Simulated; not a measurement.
**Ba2CaTeO6: reading a single point**

```
Ba Ca Te O
1.0
     0.00000    4.16722    4.16722
     4.16722    0.00000    4.16722
     4.16722    4.16722    0.00000
Ba Ca Te O
2 1 1 6
Cartesian
  2.0836 2.0836 2.0836
  6.2508 6.2508 6.2508
  0.0000 0.0000 0.0000
  4.1672 4.1672 4.1672
  2.2420 4.1672 4.1672
  4.1672 2.2420 4.1672
  6.0925 4.1672 4.1672
  4.1672 6.0925 4.1672
  4.1672 4.1672 2.2420
  4.1672 4.1672 6.0925
```

Single point with PBE, no spin polarisation. Cutoff 420 eV, PAW datasets, 5×5×5 Γ-centred k mesh, fermi-dirac filling (width 0.0104 eV).

Where is the largest force?

The largest is on O8 (and as large on other atoms): 0.30 eV/Å, components (0.00, 0.30, 0.00). It makes 180° with the line to a nearest neighbour, Te4 at 1.93 Å, pointing away from it.

What does the stress say?

The pressure is 7.0 GPa (compression positive), so with the atoms held at these fractions the cell would first expand.

Which orbitals make up the band edges?

Within 0.7 eV of the edges, the states project mainly on O p (97 %) below the gap and on O p (44 %) and Te s (31 %) above it.

What is the band gap?

The gap is 3.66 eV, direct at the points sampled.

Describe some of the short contacts.

Te–O at 1.93 Å: least valence density 0.96 e/Å³ and ELF 0.40 there. Ca–O at 2.24 Å: least valence density 0.33 e/Å³ and ELF 0.08 there, a closed-shell (ionic or weak) contact. Ba–O at 2.95 Å: least valence density 0.14 e/Å³ and ELF 0.07 there, a closed-shell (ionic or weak) contact. These are pseudo-fields; inside the PAW spheres they differ from the all-electron ones.

Origin: a database entry at a rescaled volume. 

Timing: the run behind this (10 atoms in its input) took 66 s of wall time on one thread (processor not recorded). The program was a development build.
